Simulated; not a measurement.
Consider the following.

CaSe:
```yaml
crystal:
  lattice:
    - [0.00000, 2.97108, 2.97108]
    - [2.97108, 0.00000, 2.97108]
    - [2.97108, 2.97108, 0.00000]
  atoms:
    - { symbol: Ca, position: [0.00000, 0.00000, 0.00000] }
    - { symbol: Se, position: [0.50000, 0.50000, 0.50000] }
```

This is the HSE06-relaxed structure.

**Question.** All from HSE06 in a plane-wave PAW code, unless another level is named. Give the band gap.

**Answer.** 3.01 eV (indirect).

**Question.** Predict the smallest direct gap on the standard path.

**Answer.** 4.04 eV.

**Question.** Predict the valence-band maximum.

**Answer.** at Γ.

Space group Fm-3m (rock salt). Symmetry was held in the HSE06 relaxation. The hybrid was solved on a coarse mesh, the path and, where they were found, the r²SCAN edge points; its band edges are the extreme levels among these. Scalar-relativistic: spin–orbit coupling is off unless named, which matters more the heavier the elements.

Potentials: the later of the program's two PAW sets.
